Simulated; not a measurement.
Q: As2Pt in space group Pa-3 (No. 205; Pt on 4a, As on 8c) is relaxed with DFT-r²SCAN with PAW potentials. What lattice parameters of the conventional cell result?

A: a = 6.009 Å.

Q: Give the free coordinates with the occupied sites.

A: In one choice of origin and axes:

```tsv
atom	site	symmetry	x	y	z
Pt	4a	.-3.	0.0000	0.0000	0.0000
As	8c	.3.	0.3839	0.3839	0.3839
```

Q: Is it a metal or does it have a gap at this level?

A: A gap of 0.36 eV, indirect.

Symmetry was held in the r²SCAN relaxation. The run is not spin-polarised. Spin–orbit coupling is left out wherever it is not named.

Potentials: the later of the program's two PAW sets.
